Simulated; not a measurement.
A generated cell, not matched to a known phase here, of Cu2Se: Fm-3m (No. 225), cF12, anti-fluorite type; a = 5.7185 Å, b = 5.7185 Å, c = 5.7185 Å, α = 90.00°, β = 90.00°, γ = 90.00°; Se 4a (0.000, 0.000, 0.000); Cu 8c (0.250, 0.250, 0.250). All values below come from PBEsol (plane waves to 420 eV, PAW, scalar-relativistic). Element references, the lowest calculated here: Cu (Fm-3m), Se (P3₁21).

Predict the formation energy of this Fm-3m form of Cu2Se from the elements from PBEsol.

0.03 eV/atom.

A lower structure of this composition may exist.

Static energies, no anion corrections, no zero-point energy. Values are rounded to 0.01 eV/atom. Not shown to be the ambient phase of their composition (a lower form may be missing, and a cell relaxed within its start's symmetry can be a saddle point): Cu2Se (Fm-3m). The compounds carry no spin polarisation.
